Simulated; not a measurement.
MoS2:
```
CELL_PARAMETERS angstrom
      1.56318     0.90250     5.99107
     -1.56318     0.90250     5.99107
      0.00000    -1.80501     5.99107
ATOMIC_POSITIONS crystal
  Mo 0.99976 0.99976 0.99976
  S  0.41948 0.41948 0.41948
  S  0.24678 0.24678 0.24678
```

Cartesian axes are those of the cell as given.

Problem. Give the high-frequency dielectric tensor and the Born effective charge tensors of the independent atoms from DFPT, DFT-LDA with PAW potentials.

Solution. 
ε∞:
```
15.7  0.00  0.00
0.00  15.7  0.00
0.00  0.00  7.75
```
Z* of atom 1 (Mo), rows: field, columns: displacement, in e:
```
-1.12   0.00   0.00
 0.00  -1.12   0.00
 0.00   0.00  -0.91
```
Z* of atom 2 (S), rows: field, columns: displacement, in e:
```
0.55  0.00  0.00
0.00  0.55  0.00
0.00  0.00  0.39
```
Z* of atom 3 (S), rows: field, columns: displacement, in e:
```
0.57  0.00  0.00
0.00  0.57  0.00
0.00  0.00  0.52
```

Space group R3m. The cell was relaxed with LDA under the symmetry of its start; of distortions, only those at the zone centre were tested. No spin polarisation was allowed. A crystal of weakly bound layers computed without a dispersion correction: the cell and the soft elastic constants depend strongly on that. Spin–orbit coupling is left out wherever it is not named.

Potentials: the earlier of the program's two PAW sets. The files were generated under PBE; for other functionals the program regenerates the frozen cores, and for LDA and PBEsol the local potential too.
